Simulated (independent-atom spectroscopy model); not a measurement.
Calculated: specular X-ray reflectivity by Parratt recursion with Névot-Croce roughness and Henke factors; no beam divergence or background; θ is the grazing angle of incidence, not 2θ. Photon energy 8047.8 eV (λ = 1.5406 Å).

Q: A film of CuO lies on MgO (density 3.58 g/cm³, roughness 0.64 nm). What thickness, density and surface roughness give this curve?

```
θ (°)  log₁₀ R
 0.07     0.00
 0.09     0.00
 0.11    -0.01
 0.13    -0.01
 0.15    -0.01
 0.17    -0.01
 0.19    -0.01
 0.21    -0.01
 0.23    -0.02
 0.25    -0.02
 0.27    -0.02
 0.29    -0.03
 0.31    -0.04
 0.33    -0.10
 0.35    -0.85
 0.37    -0.60
 0.39    -1.08
 0.41    -1.34
 0.43    -1.09
 0.45    -1.34
 0.47    -1.89
 0.49    -1.67
 0.51    -1.53
 0.53    -1.73
 0.55    -2.21
 0.57    -2.16
 0.59    -1.92
 0.61    -1.96
 0.63    -2.28
 0.65    -2.63
 0.67    -2.40
 0.69    -2.24
 0.71    -2.33
 0.73    -2.65
 0.75    -2.92
 0.77    -2.69
 0.79    -2.54
 0.81    -2.62
 0.83    -2.92
 0.85    -3.19
 0.87    -2.98
 0.89    -2.82
 0.91    -2.86
 0.93    -3.12
 0.95    -3.42
 0.97    -3.28
 0.99    -3.09
 1.01    -3.09
 1.03    -3.29
 1.05    -3.60
 1.07    -3.58
 1.09    -3.36
 1.11    -3.30
 1.13    -3.44
 1.15    -3.73
 1.17    -3.85
 1.19    -3.65
 1.21    -3.53
 1.23    -3.60
 1.25    -3.84
```

A: The curve was made with thickness 39.6 nm, density 5.98 g/cm³ and roughness 0.49 nm. In a fit the fringe spacing fixes the thickness, the fringe contrast, and the critical angle where the film's is the higher one, the density, and the decay at high angle the roughness. Three successive clear minima on this grid, from 0.95° to 1.17°, give λ/(2Δsin θ) ≈ 40 nm without a refraction correction.
